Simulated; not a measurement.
**CsPbBr3 with Al replacing Pb: gradients before and after relaxing the atoms**

Start: a supercell of CsPbBr3 (cubic perovskite type, Pm-3m) built from a COD entry, with all atoms left at the host's positions.

Space group Im-3m (No. 229); a = 11.7400 Å.

```csv
site,Wyckoff,site symmetry,x,y,z
Cs,8c,.-3m,0.2500,0.2500,0.2500
Al,2a,m-3m,0.5000,0.5000,0.5000
Pb,6b,4/mm.m,0.5000,0.5000,0.0000
Br9,12e,4m.m,0.2500,0.5000,0.5000
Br10,12d,-4m.2,0.7500,0.0000,0.5000
```

One atom of each set is listed; the run and its k-mesh use a cell of 20 atoms with edges of 10.17, 10.17, 10.17 Å.

Method: Kohn–Sham DFT, PBE, plane waves and PAW, scalar-relativistic, 420 eV cutoff, Γ-centred 2×2×2 k-points, Fermi–Dirac smearing 0.01 eV, cell charge +1.

The largest force at the start is 1.4 eV/Å. Relaxing the ions at fixed cell moves them by 0.347 Å at most (atom 18, Br) and 0.190 Å rms. End positions:

Cs (0.2500, 0.2500, 0.2500)
Al (0.5000, 0.5000, 0.5000)
Pb (0.5000, 0.5000, 0.0000)
Br9 (0.2795, 0.5000, 0.5000)
Br10 (0.7500, 0.0000, 0.5000)

```csv
site,moved (Å),first shell before,first shell after,V_zz before (10²¹ V/m²),η before
Cs,0.000,12 Br at 4.15 Å,12 Br at 4.15–4.17 Å,0.52,0.00
Al,0.000,6 Br at 2.93–2.94 Å,6 Br at 2.59 Å,0.00,–
Pb,0.000,6 Br at 2.94 Å,6 Br at 2.94–3.28 Å,11.46,0.00
Br9,0.347,"1 Al at 2.94 Å, 1 Pb at 2.94 Å, angle 180°",1 Al at 2.59 Å,40.9,0.00
Br10,0.000,"2 Pb at 2.93–2.94 Å, angle 180°","2 Pb at 2.93–2.94 Å, angle 180°",21.7,0.00
```

Problem. What are V_zz and η after the relaxation?

Solution. 

```json
{"site": "Cs", "V_zz after": "-1.31", "η after": "0.00", "change of V_zz": "-1.83"}
{"site": "Al", "V_zz after": "0.00", "η after": "–", "change of V_zz": "0.00"}
{"site": "Pb", "V_zz after": "31.6", "η after": "0.00", "change of V_zz": "+20.18"}
{"site": "Br9", "V_zz after": "34.6", "η after": "0.00", "change of V_zz": "-6.30"}
{"site": "Br10", "V_zz after": "20.9", "η after": "0.00", "change of V_zz": "-0.79"}
```

The largest change of V_zz is on Pb, from 11.46 to 31.6. In per cent, |V_zz| changes by +176 on Pb, -15 to -4 on Br (all sites that start above 0.5, bar those whose gradient vanishes or changes sign or whose main axis turns by over 40°). V_zz changes sign on Cs (same axis).

The defect repeats with the cell of 20 atoms, so it feels its images: sites between two images don't show the values beside a lone defect, and zeros or small values of η there can come from the images' arrangement. Br carries a gradient in the pure host already, so the values there aren't the defect's effect alone. This high-symmetry form of CsPbBr3 is unstable when cold, to tilts of the octahedra. The symmetry of the cell holds that distortion back, wholly or in part, and it would change the field gradients, the more the larger the distortion. A uniform background compensates the cell's charge.
Before: Spin–orbit coupling is left out, which by the program's warning shifts gradients at and beside heavy atoms such as Pb by some per cent, and by up to a factor of two. With a gap of 0.2 eV on this mesh, small gradients can still move by 0.1 × 10²¹ V/m² or more as the k-mesh gets denser. The neighbours have not yet relaxed around the defect (largest force 1.4 eV/Å), so a real crystal will differ.
After: The relaxation keeps the site symmetry m-3m of the start, so the impurity can't leave its site; a start off the site could end lower. Spin–orbit coupling is left out, which by the program's warning shifts gradients at and beside heavy atoms such as Pb by some per cent, and by up to a factor of two.

Timing: of two timed runs behind this (inputs of 20 atoms), the shorter needed 32 s of wall time and the longer 77 s, on one thread of Arm Neoverse V1. Launch command: `dft run input.yaml --threads 1 --pin off --max-ram 2560MiB --backend cpu --events-out ev --progress --plain --runs-dir out`. The machines were shared with other jobs. The program was a development build.
